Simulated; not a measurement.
Here is the system:

MgI$_{2}$:
```cif
data_I2Mg
_chemical_formula_sum 'Mg1 I2'
_space_group_name_H-M_alt 'P 1'
_space_group_IT_number 1
_cell_length_a 4.12427
_cell_length_b 4.12427
_cell_length_c 6.83210
_cell_angle_alpha 90.000
_cell_angle_beta 90.000
_cell_angle_gamma 120.000
loop_
_space_group_symop_operation_xyz
  'x, y, z'
loop_
_atom_site_label
_atom_site_type_symbol
_atom_site_fract_x
_atom_site_fract_y
_atom_site_fract_z
_atom_site_occupancy
Mg1 Mg 0.00000 0.00000 0.00000 1
I1 I 0.33333 0.66667 0.24550 1
I2 I 0.66667 0.33333 0.75450 1
```

This is the PBE+D3(BJ)-relaxed structure.

All from PBE+D3(BJ) (plane waves, PAW), unless another level is named. Give the static dielectric constant ε0 (ions relaxed, cell fixed).

8.89 (xx = yy), 4.86 (zz).

And the Born charges (a third of the trace)?

Mg +2.20, I -1.10 e.

What about the Bader charges?

Mg +1.62, I -0.81 e.

Space group P-3m1 (CdI2 type). The cell was relaxed with PBE+D3(BJ) under the symmetry of its start; phonons on a q-mesh show no instability. Scalar-relativistic: spin–orbit coupling is off unless named, which matters more the heavier the elements.

Potentials: the later of the program's two PAW sets.
